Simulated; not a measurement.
With the unnamed program at the r²SCAN level (PAW), LaAsO$_{4}$ in the monoclinic phase (P2_1/c; Pearson symbol mP24) relaxes to a = 6.777 Å, b = 7.234 Å, c = 8.447 Å, β = 126.3°. As has 4 nearest neighbours from 1.68 Å (tetrahedral).

The Kohn–Sham gap is 5.14 eV (indirect).

The workflow started from a Materials Project entry (that database holds measured and hypothetical structures alike); the Crystallography Open Database copy checked does not list it. Its standing as an ambient phase is unchecked. Symmetry was held in the r²SCAN relaxation; whether a distortion lowers the energy is not shown. Scalar-relativistic: spin–orbit coupling is off unless named, which matters more the heavier the elements.

Potentials: the later of the program's two PAW sets.
